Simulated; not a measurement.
BaClF in space group P4/nmm (No. 129; Ba on 2c, Cl on 2c, F on 2a), r²SCAN in a plane-wave PAW code. The conduction-band minimum lies at Γ, with 1 equivalent valley. Second derivatives d²E/dk² of the lowest band at one valley (eV·Å²), along Cartesian directions:

```csv
direction,d²E/dk²
[100],16.47
[010],16.47
[001],8.304
[110],16.47
[101],12.39
[011],12.39
```

Find the principal effective masses, the density-of-states mass and the conductivity mass.

Off-diagonal terms follow from H_xy = H[110] − (H_xx + H_yy)/2, and m*/mₑ = 7.620 eV·Å² over each eigenvalue: 0.46, 0.46, 0.92. One valley's DOS mass (m₁m₂m₃)^(1/3) = 0.58, conductivity mass 3/(Σ 1/mᵢ) = 0.55 mₑ.

What effective density of states Nc follows at 300 K for parabolic valleys?

Nc = 2.509e19 × 1 × (0.58)^(3/2) ≈ 1.1e19 cm⁻³.

The workflow started from a Materials Project entry (that database holds measured and hypothetical structures alike); the Crystallography Open Database files this formula in space group No. 129, but the cells were not matched. Its standing as an ambient phase is unchecked. The cell was relaxed with r²SCAN under the symmetry of its start; whether a distortion lowers the energy is not shown. Spin–orbit coupling is left out wherever it is not named.

Potentials: the later of the program's two PAW sets.

Edges and masses are those of Kohn–Sham bands, whose gap is no quasiparticle gap.
